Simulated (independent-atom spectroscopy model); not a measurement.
## X-ray reflectivity of SiO₂ / MgO

Calculated: specular X-ray reflectivity by Parratt recursion with Névot-Croce roughness and Henke factors; no beam divergence or background; θ is the grazing angle of incidence, not 2θ. Photon energy 6930.3 eV; layers from the top.

```tsv
layer	density (g/cm³)	thickness (nm)	roughness of its top (nm)
SiO₂	2.17	1.87	0.52
MgO	3.58	substrate	0.19
```

(θ (°), log₁₀ R): (0.100, 0.00), (0.150, -0.01), (0.200, -0.01), (0.250, -0.02), (0.300, -0.04), (0.350, -0.78), (0.400, -1.27), (0.450, -1.62), (0.500, -1.90), (0.550, -2.15), (0.600, -2.37), (0.650, -2.58), (0.700, -2.78), (0.750, -2.98), (0.800, -3.17), (0.850, -3.35), (0.900, -3.54), (0.950, -3.74), (1.000, -3.93), (1.050, -4.14), (1.100, -4.37), (1.150, -4.61), (1.200, -4.89), (1.250, -5.21), (1.300, -5.63), (1.350, -6.19), (1.400, -6.70), (1.450, -6.28), (1.500, -5.89), (1.550, -5.65), (1.600, -5.49), (1.650, -5.38), (1.700, -5.30), (1.750, -5.24), (1.800, -5.20), (1.850, -5.17), (1.900, -5.16), (1.950, -5.15), (2.000, -5.15), (2.050, -5.16), (2.100, -5.17), (2.150, -5.19), (2.200, -5.21), (2.250, -5.23), (2.300, -5.26), (2.350, -5.29), (2.400, -5.32), (2.450, -5.36), (2.500, -5.40), (2.550, -5.44), (2.600, -5.48), (2.650, -5.53), (2.700, -5.58), (2.750, -5.63), (2.800, -5.68), (2.850, -5.73), (2.900, -5.79), (2.950, -5.84), (3.000, -5.90), (3.050, -5.96)

The reflectivity stays below one half from 0.35° on. Away from its ends the grid shows 1 minimum deeper than 0.02 in log₁₀ R, and log₁₀ R is -6.0 at 3.05°.
